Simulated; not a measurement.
What DFT gives for La$_{2}$AlRu$_{2}$C

```
La Ru Al C
1.0
    -2.13550    3.12156    4.63990
     4.27099    0.00000    0.00000
     2.13550    3.12156   -4.63990
La Ru Al C
2 2 1 1
Direct
  0.18923 0.68923 0.81077
  0.81077 0.31077 0.18923
  0.29332 0.00000 0.29332
  0.70668 0.00000 0.70668
  0.50000 0.50000 0.50000
  0.00000 0.00000 0.00000
```

Level: r2SCAN, no spin polarisation; 500 eV; 7×7×7 Γ-centred mesh; cold occupations (width 0.1105 eV); the program, fixed geometry.

**Electronic structure.** It is a metal, with about 3.9 states/eV a cell as the mean within 0.25 eV of the Fermi level, mostly La d (32 %), Ru d (26 %) and Al p (18 %).
**Formation energy.** -0.40 eV an atom against the elements' usual phases (free molecules for gases, crystals otherwise, with no correction for O₂ or N₂), so it is bound against them; other compounds may still compete. Relaxing would lower it.
**Forces.** The largest is on La1 (and as large on other atoms): 0.17 eV/Å, components (0.00, 0.00, -0.17). It makes 51° with the line to a nearest neighbour, C6 at 2.76 Å.
**Contacts.** Ru–C at 1.83 Å: least valence density 1.31 e/Å³ and ELF 0.52 there. La–C at 2.76 Å: least valence density 0.23 e/Å³ and ELF 0.12 there. La–Ru at 3.16 Å: least valence density 0.20 e/Å³ and ELF 0.18 there. Al–Ru at 2.50 Å is left out, since its least density falls inside a PAW sphere. These are pseudo-fields; inside the PAW spheres they differ from the all-electron ones.

Origin: a known structure type with other elements, at an estimated volume, so it need not be a known compound. Caveats: many states at the Fermi level without spin polarisation, so a magnetic state may lie lower; f levels without a U or exact exchange are poorly placed.

Run time: the run behind this (6 atoms in its input) took 2.3 min of wall time on one thread (processor not recorded). The program was a development build.
